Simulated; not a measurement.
HfO2 (fluorite, space group No. 225) at seven volumes, LDA (plane waves, PAW), scaled uniformly. One row is withheld.

```json
[
 {"V (Å³/atom)": "9.489", "P (GPa)": "?", "gap on the k-mesh (eV)": "?"},
 {"V (Å³/atom)": "9.802", "P (GPa)": "19.89", "gap on the k-mesh (eV)": "3.80"},
 {"V (Å³/atom)": "10.115", "P (GPa)": "9.17", "gap on the k-mesh (eV)": "3.73"},
 {"V (Å³/atom)": "10.428", "P (GPa)": "0.00", "gap on the k-mesh (eV)": "3.66"},
 {"V (Å³/atom)": "10.741", "P (GPa)": "-7.84", "gap on the k-mesh (eV)": "3.60"},
 {"V (Å³/atom)": "11.053", "P (GPa)": "-14.55", "gap on the k-mesh (eV)": "3.53"},
 {"V (Å³/atom)": "11.366", "P (GPa)": "-20.28", "gap on the k-mesh (eV)": "3.46"}
]
```

**Question.** Fit the shown pressures and predict the withheld one.

**Answer.** Third-order Birch–Murnaghan: P = (3/2)B₀(x^(7/2) − x^(5/2))[1 + (3/4)(B′ − 4)(x − 1)] with x = (V₀/V)^(2/3). Least squares on the six rows gives V₀ = 10.428 Å³/atom, B₀ = 282.1 GPa, B′ = 4.20. At V = 9.489, x = 1.0649 and P = 32.47 GPa. The run itself gave 32.44 GPa.

**Question.** Do the same for the gap.

**Answer.** A parabola in y = ln(V/V₀) gives E_g = 3.66 + (-2.2)y + (-1)y² eV; at y = -0.0944 the fit with unrounded coefficients gives 3.87 eV. The run gave 3.87 eV.

Space group Fm-3m (fluorite). This is a known high-temperature phase of the composition, computed here at zero temperature. The zero-pressure cell was relaxed with LDA under the symmetry of its start. At this level the phase is dynamically unstable (imaginary phonons). No spin polarisation was allowed. Scalar-relativistic: spin–orbit coupling is off unless named, which matters more the heavier the elements.

Potentials: the earlier of the program's two PAW sets. The files were generated under PBE; for other functionals the program regenerates the frozen cores, and for LDA and PBEsol the local potential too.
